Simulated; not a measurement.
A plane-wave DFT run (scalar-relativistic PAW potentials unless the input names others): input and command.

```yaml
crystal:
  lattice:
    - [-4.0506390231, 0.0, 0.0]
    - [0.0, 0.0, -6.2987605049]
    - [0.0, -7.0632032137, 0.0]
  atoms:
    - { symbol: Na, position: [0.5, 0.75, 0.1220821458] }
    - { symbol: Na, position: [1.0, 0.75, 0.6958114272] }
    - { symbol: Rb, position: [1.0, 0.25, 0.3418397471] }
    - { symbol: Na, position: [0.5, 0.25, 0.8402666799] }
basis:
  ecutwfc: 420
kpoints:
  mp_grid: { grid: [1, 1, 1] }
hamiltonian:
  xc: pbe
  dispersion: d3bj
scf:
  occupations: { method: gaussian, width: 0.1 }
  max_iter: 60
output:
  forces: true
  eigenvalues: true
  stress: true
```

```bash
dft run input.yaml --threads 1 --pin off --max-ram 2560MiB --backend cpu --events-out ev --progress --plain --runs-dir out
```

Abridged log:
```
Basis set: ecut = 420 eV, 3547 PW (Γ), exchange–correlation on 60×90×96 points (8 copies of the dense FFT grid, shifted against one another)
Bands: 22, of which v1, the nominal top of the filled ones, is band 18 counted from 1 (17 counted from 0)
Symmetry: 4 space group operations
k-points: 1
SCF iter   1: F=—  HF=-7728.112242 eV  |F-HF|=—  |Δ(HF+E_count)|=         —  Δρ=1.07e-2  dr2=1.04e0  ethr=1.77e-3  ⟨swp⟩=6.0  Hψ=101  notcnv=0
SCF iter   2: F=—  HF=-7727.990201 eV  |F-HF|=—  |Δ(HF+E_count)|=   1.22e-1  Δρ=7.55e-3  dr2=5.47e-1  ethr=1.77e-3  ⟨swp⟩=1.0  Hψ=30  notcnv=0
SCF iter   3: F=—  HF=-7727.871486 eV  |F-HF|=—  |Δ(HF+E_count)|=   1.19e-1  Δρ=1.99e-3  dr2=2.49e-2  ethr=1.52e-3  ⟨swp⟩=3.0  Hψ=29  notcnv=0
SCF iter   4: F=—  HF=-7727.871817 eV  |F-HF|=—  |Δ(HF+E_count)|=   3.31e-4  Δρ=1.45e-3  dr2=1.27e-2  ethr=6.91e-5  ⟨swp⟩=2.0  Hψ=36  notcnv=0
SCF iter   5: F=—  HF=-7727.869131 eV  |F-HF|=—  |Δ(HF+E_count)|=   2.69e-3  Δρ=3.71e-4  dr2=7.34e-4  ethr=3.54e-5  ⟨swp⟩=2.0  Hψ=29  notcnv=0
SCF iter   6: F=—  HF=-7727.869128 eV  |F-HF|=—  |Δ(HF+E_count)|=   2.96e-6  Δρ=3.89e-4  dr2=1.11e-3  ethr=2.04e-6  ⟨swp⟩=2.0  Hψ=31  notcnv=0
SCF iter   7: F=—  HF=-7727.869059 eV  |F-HF|=—  |Δ(HF+E_count)|=   6.92e-5  Δρ=1.27e-4  dr2=1.15e-4  ethr=2.04e-6  ⟨swp⟩=2.0  Hψ=25  notcnv=0
SCF iter   8: F=—  HF=-7727.869046 eV  |F-HF|=—  |Δ(HF+E_count)|=   1.23e-5  Δρ=2.90e-5  dr2=7.73e-6  ethr=3.19e-7  ⟨swp⟩=2.0  Hψ=23  notcnv=0
SCF iter   9: F=—  HF=-7727.869034 eV  |F-HF|=—  |Δ(HF+E_count)|=   1.20e-5  Δρ=2.26e-5  dr2=3.40e-6  ethr=2.15e-8  ⟨swp⟩=2.0  Hψ=25  notcnv=0
SCF iter  10: F=—  HF=-7727.869034 eV  |F-HF|=—  |Δ(HF+E_count)|=   8.85e-8  Δρ=1.29e-5  dr2=1.24e-6  ethr=9.44e-9  ⟨swp⟩=2.0  Hψ=23  notcnv=0
SCF iter  11: F=-7727.869034 eV  HF=-7727.869034 eV  |F-HF|=6.29e-9  |Δ(HF+E_count)|=   9.59e-8  Δρ=2.83e-6  dr2=4.05e-8  ethr=2.78e-10  ⟨swp⟩=4.0  Hψ=86  notcnv=0
SCF 1 converged in 11 iterations: F = -7727.869034 eV  dr2 = 4.05e-8
SCF converged after 11 iterations
Free energy (F): -7727.869034 eV
Harris-Foulkes:  -7727.869034 eV  (|F-HF|=6.29e-9)
Internal energy: -7727.814986 eV  (E = F + TS)
E sigma→0 (E₀):  -7727.842010 eV
Entropy (-TS):   -0.054048 eV (-13.512 meV/atom)
Fermi energy:    2.576204 eV
  E_disp       = -0.579550  (pairwise vdW)
--- Forces (eV/Å), atoms counted from 1 ---
  atom   1  Na     0.00000000    -0.67436668     0.00000000
  atom   2  Na     0.00000000     0.48874378     0.00000000
  atom   3  Rb     0.00000000     0.15716154     0.00000000
  atom   4  Na     0.00000000     0.02845715     0.00000000
--- Stress (GPa, compression-positive) ---
       -2.287384       0.000000       0.000000
        0.000000       4.158224       0.000000
        0.000000       0.000000      -3.420166
  P = ⅓ Tr σ = -0.5164 GPa (-5.164 kbar)
```

Find the fault.

The fault is one k-point for a small cell (kpoints.mp_grid.grid: [10, 6, 6] → [1, 1, 1], the first being the value of the sound run). Setting it back cures it. The run converged all the same, with an energy at zero smearing 226 meV/atom below the reference's, pressure -0.52 GPa, largest force 0.674 eV/Å, gap on the mesh 0.17 eV, so convergence alone doesn't show that an input is right. A reference run on usual settings, whose relaxation ended at this geometry, converged, and the end of its own relaxation has pressure 0.01 GPa, largest force 0.001 eV/Å, no gap on the mesh.

Time: 0.84 s on 1 thread of Intel(R) Xeon(R) Platinum 8488C (Sapphire Rapids), on a shared host, peak memory 0.36 GiB.